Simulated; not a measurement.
AcP, relaxed from a CuPt-type start to space group Fm-3m (read at 0.02 Å)

Method: r²SCAN, scalar-relativistic; no spin polarisation; PAW, 600 eV, 10×10×10 k-mesh, Gaussian smearing of 0.05 eV. The datasets are the program's generated set soft_2.

```xyz
2
Lattice="2.2320 1.2886 3.6448 -2.2320 1.2886 3.6448 0.0000 -2.5773 3.6448" Properties=species:S:1:pos:R:3 pbc="T T T"
Ac    0.0000    0.0000    5.4671
P     0.0000    0.0000    0.0000
```

The cell came from substitution into a structure type; whether the compound takes it is for experiment to say.

The cell is relaxed to zero pressure at this level.

The cell has space group Fm-3m (read at 0.01 Å). In it the stress is 0.00, 0.00, 0.00, 0.00, 0.00, 0.00 GPa and the largest force component 0.000 eV/Å. Each change below starts from this cell, without further relaxation. Stress is in GPa, positive in compression, in the order xx, yy, zz, yz, xz, xy; energies are counted from the cell above.

Problem. What happens when atom 2 (P) is moved by 0.12 Å along z?

Solution. The energy changes by 15.1 meV per cell, and the force on it along the shift is -0.263 eV/Å (−F/u = 2.19 eV/Å²). Stress: 0.19, 0.19, 0.00, 0.00, 0.00, 0.00. The gap on the mesh goes from 0.39 eV to 0.59 eV.
```tsv
atom	Fx (eV/Å)	Fy	Fz
Ac1	0.000	0.000	0.263
P2	0.000	0.000	-0.263
```
In a harmonic crystal the energy would rise by −½F·u = ½ × 2.19 × 0.12² eV = 15.8 meV, close to the run's value; the rest is anharmonic or numerical.

Problem. A single strain component, atoms carried along, gave the stress 0.01, 0.02, 0.02, -0.02, 0.29, -0.89. Which component, and about how large?

Solution. An engineering strain of 2 % in xy; the energy changes by 3.5 meV per cell.

Problem. All atoms and the cell are disturbed at random:
```
CELL_PARAMETERS angstrom
2.24401 1.25735 3.68660
-2.22321 1.29055 3.66212
0.03915 -2.52193 3.66518
ATOMIC_POSITIONS crystal
Ac 0.48978 0.50208 0.51785
P 0.01022 0.99792 0.98215
```
Give the energy change, the stress and the forces.

Solution. 35.9 meV per cell; stress 0.85, 1.78, 0.28, -0.13, -1.26, 1.08 GPa. The gap on the mesh goes from 0.39 eV to 0.46 eV.
```
atom  Fx (eV/Å)      Fy      Fz
 Ac1      0.207   0.267  -0.188
  P2     -0.207  -0.267   0.188
```

These numbers lack spin–orbit coupling.

Cost: 4 timed runs behind this (r2SCAN single point; inputs of 2 atoms) needed 44 s to 3 min of wall time each, on 2 threads (processor not recorded). The program was a development build.
